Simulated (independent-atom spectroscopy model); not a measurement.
## X-ray fluorescence of ZrNi₅

Material: ZrNi₅, density 8.488 g/cm³ (from a cell in the Crystallography Open Database). Simulated primary fluorescence of a thick homogeneous sample (Sherman equation, xraylib cascade cross sections); no secondary enhancement or detector response. Only a fixed set of main lines is modelled (Kα, Kβ; from Sc Lℓ, Lη, Lα, Lβ1-4,6,15, Lγ1-3; from Gd Mα and Mβ, which are rough), and Siegbahn partners within 80 eV are merged at their weighted mean. Lines under 1 keV or 0.3 % are left out.

Conditions: 15 keV photons, incidence 90°, take-off 30° from the surface.

```csv
energy (keV),assignment,relative intensity,depth (μm)
7.472,"Ni Kα1,2",100.0,5.2
8.265,"Ni Kβ1,3",16.5,6.3
```

The depth is the 1/e sampling depth of each line in this geometry.

No peak is listed for Zr: its lines are not excited, lie outside the range or fall under the cut.
